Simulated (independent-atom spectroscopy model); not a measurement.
Simulated ion backscattering from a thin film (Rutherford cross sections with L'Ecuyer screening, mean atomic weights, no energy loss or resonances); ideal resolution, and atoms about as light as the ion give no peak. Conditions: 2 MeV ⁷Li ions, scattering angle 165°.

Question: Which composition gives this spectrum?

| energy (keV) | relative intensity |
| --- | --- |
| 314 | 1.2 |
| 1409 | 16.0 |
| 1652 | 100.0 |

In this model the signal per atom, relative to the largest, is 0.0120 for the peak at 314, 0.321 for the peak at 1409, 1.00 for the peak at 1652.

A. Nd₂Se₂O₃
B. Nd₂SeO₂
C. NdSeO
D. Nd₄Se₃O₄

Answer: B. Assignments: 314 O, 1409 Se, 1652 Nd. Intensity over signal per atom gives O 1.2/0.0120 ≈ 100, Se 16.0/0.321 ≈ 50, Nd 100.0/1.00 ≈ 100, in the ratio 2 : 1 : 2.
